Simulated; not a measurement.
## Frozen-phonon scan for YN (rock salt)

Relaxed YN (rock salt):

```xyz
4
Lattice="0.0000 4.8957 4.8957 2.4478 0.0000 2.4478 2.4478 2.4478 0.0000" Properties=species:S:1:pos:R:3 pbc="T T T"
N      0.0000     0.0000     0.0000
N      0.0000     2.4478     2.4478
Y      2.4478     2.4478     2.4478
Y      2.4478     4.8957     4.8957
```

A phonon eigenvector at L = (0.5, 0.0, 0.0) is frozen into this cell: atom i moves by Q times the vector below, so Q is the largest atomic displacement, in Å. The cell is held. It is one choice among 2 degenerate patterns. (q is in reciprocal vectors of the primitive cell; the cell shown is doubled to hold the pattern.)

```json
[
 {"atom": "Y3", "x": "-0.285", "y": "0.520", "z": "-0.805"},
 {"atom": "Y4", "x": "0.285", "y": "-0.520", "z": "0.805"}
]
```

Atoms not listed stay in place.

Level of theory: r2SCAN (plane waves to 500 eV, PAW, scalar-relativistic). k mesh 6×12×12 (Γ-centred), Fermi-Dirac smearing 0.05 eV. Energies are smeared free energies. Compression counts positive. YN is run without spin polarisation. YN was relaxed with its symmetry unable to fall. The zero of ΔE is the undisplaced structure.

```tsv
Q (Å)	ΔE (eV/cell)	−dE/dQ from forces (eV/Å)	P (GPa)
-0.100	0.0616	1.237	0.66
-0.083	0.0428	1.029	0.46
-0.067	0.0273	0.822	0.30
-0.050	0.0154	0.615	0.17
-0.033	0.0068	0.410	0.07
-0.017	0.0017	0.205	0.02
0.000	0.0000	0.000	0.00
0.017	0.0017	-0.205	0.02
0.033	0.0068	-0.410	0.07
0.050	0.0154	-0.615	0.17
0.067	0.0273	-0.822	0.30
0.083	0.0428	-1.029	0.46
0.100	0.0616	-1.237	0.66
```

What the scan shows:

- Energy at Q = 0.100 Å = 61.6 meV/cell
- Space group of the distorted cell = P-1 (No. 2), lowered from Fm-3m
- Symmetry of the curve = even: the same for both signs
- Shape of the curve = a single well with its minimum at or next to zero displacement
- Harmonic wavenumber from the curvature (finite differences) = 137 cm⁻¹
- Wavenumber by perturbation theory (DFPT, on another k mesh) = 137 cm⁻¹

(A displaced cell: forces are minus the slopes of the energy, force constants its curvatures, and phonons follow from these.)
